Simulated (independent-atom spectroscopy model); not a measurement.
Electron backscattering and penetration of Cs₂LiScF₆

Material: Cs₂LiScF₆, density 4.22 g/cm³ (from a DFT-relaxed cell). Simulated by single-scattering Monte Carlo in a thick homogeneous target (6000 tracks per energy, so values carry statistical noise): Dirac partial-wave elastic cross sections of free atoms and continuous slowing down by the Joy-Luo formula, without straggling or secondary electrons. Tracks are followed down to 3 % of the beam energy or 100 eV, whichever is larger.

Input settings:

```yaml
task: "sem"
elements: ["Cs", "Li", "Sc", "F"]
counts: [2, 1, 1, 6]
density: 4.22   # g/cm^3
beam_energy: [2, 5, 25]   # keV
tilt: 60   # deg
```

Beam tilt 60° from the normal.

```
beam (keV)  backscatter coefficient  mean exit energy / beam energy  depth holding 99 % of tracks (nm)  median deposition depth (nm)  radius holding 90 % of exits (nm)
         2                     0.47                            0.71                                 54                            12                                 35
         5                     0.48                            0.75                                210                            53                                140
        25                     0.52                            0.79                               2900                           760                               1800
```

Run: 0.81 s of CPU time on 1 thread of Intel(R) Xeon(R) Processor @ 2.60GHz (shared host), peak memory 0.87 GiB.
